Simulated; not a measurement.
Convex hull of Si–N

Computed with DFT PBE, scalar-relativistic, plane waves, PAW. Settings: cutoff 420 eV, Γ-centred meshes spaced at most about 0.3 Å⁻¹, and about 0.25 Å⁻¹ or finer for metals (2π included), Gaussian smearing. Spin is collinear in cells that carry moments; the others ran without spin or lost their moments.

The zero of energy is the elements' standard structures at the same level (N₂ as a molecule); no fitted shifts are applied.

Temperature and zero-point effects are left out. No dispersion correction is applied, so the spacing and binding between layers, chains or molecules are poorly described (Si4N5 P-6m2). Kohn–Sham gaps at this level usually fall short of measured ones. In Si4N3 P-43m, Si4N5 P-6m2 an odd number of electrons in the primitive cell allows no gap without spin; a larger cell or a magnetic state could open one. A magnetic state wasn't ruled out in cells without spin, among them Si4N5 P-6m2. Another magnetic order may lie lower.

Database cells and invented structures were relaxed alike (other known phases may be missing); the table has the lowest at each composition. The lowest database cell of Si (-0.001) lies slightly below the reference, and the hull starts from that value.

```
phase  lowest structure                                        reached from  V (Å³/atom)  ΔE_f (eV/atom)  above hull (eV/atom)  gap on mesh (eV)  sum of site moments (μB/atom)
 Si8N  P6/mmm (No. 191)                                         random cell         17.2           0.791                 0.997              0.00                              -
 Si5N  I4/mmm (No. 139)                                         random cell         15.2           0.891                 1.201              0.00                              -
 Si2N     P2/m (No. 10)  a relaxed cell, shaken at random and relaxed again         12.4          -0.079                 0.540              0.00                              -
Si3N2  I4/mmm (No. 139)  a relaxed cell, shaken at random and relaxed again         10.4          -0.148                 0.595              0.00                              -
Si4N3   P-43m (No. 215)                                 3-, 4-connected net         10.3          -0.215                 0.581              0.00                              -
  SiN     Imm2 (No. 44)       3-, 4-connected net, elements by coordination         12.8          -0.795                 0.133              1.40                              -
Si4N5   P-6m2 (No. 187)                                 Mn5Sb4 type (P-6m2)          9.4           0.136                 1.167              0.00                              -
Si3N4  P6_3/m (No. 176)                            a Materials Project cell         10.6          -1.061                 0.000              4.27                              -
Si2N3  P4/mmm (No. 123)             Zr3Cd2 type (Pmmm), changed on relaxing         12.9           1.577                 2.567              0.00                           0.00
 SiN2   Pn-3m (No. 224)                           anti-cuprite type (Pn-3m)         10.5           0.518                 1.343              0.00                           0.46
```

On the hull of the phases computed: Si3N4.

SiN in this cell would release 133 meV/atom by parting into 12.5 % Si + 87.5 % Si3N4 (shares of atoms). Si2N in this cell would release 0.54 eV/atom by parting into 41.7 % Si + 58.3 % Si3N4 (shares of atoms). Si4N3 in this cell would release 0.58 eV/atom by parting into 25.0 % Si + 75.0 % Si3N4 (shares of atoms). Some types were kept out of the candidates beforehand, so the set may lack a known form.
